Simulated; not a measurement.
The relaxed structure here is a generated cell of Bi: the first start was made by placing the elements on the sites of a structure type, and the end was not matched to a known phase here, so it may be hypothetical. Known forms of Bi include space group No. 166.

A relaxed structure of Bi. Space group P6₃/mmc (No. 194), hcp (Mg type). Computed with r2SCAN (plane waves to 500 eV, PAW, scalar-relativistic).

```cif
data_Bi2
_chemical_formula_sum 'Bi2'
_space_group_name_H-M_alt 'P 1'
_space_group_IT_number 1
_cell_length_a 3.50789
_cell_length_b 3.50789
_cell_length_c 5.85600
_cell_angle_alpha 90.000
_cell_angle_beta 90.000
_cell_angle_gamma 120.000
loop_
_space_group_symop_operation_xyz
  'x, y, z'
loop_
_atom_site_label
_atom_site_type_symbol
_atom_site_fract_x
_atom_site_fract_y
_atom_site_fract_z
_atom_site_occupancy
Bi1 Bi 0.33333 0.66667 0.25000 1
Bi2 Bi 0.66667 0.33333 0.75000 1
```

| Quantity | Value |
|---|---|
| Volume per atom | 31.20 Å³ |
| Band gap | zero (metallic) |
| Density of states at the Fermi level | about 0.74 states/eV/atom (0.05 eV Fermi–Dirac broadening, 15×15×8 k-mesh) |
| Shortest distances | Bi–Bi 3.51 Å |
| k-mesh | 15×15×8 |

No spin polarisation in the result.

The run could not lose the symmetry of its start: the end is stationary, and may be a saddle point rather than a minimum.

All atoms sit on sites fixed by symmetry, so only the cell could relax.
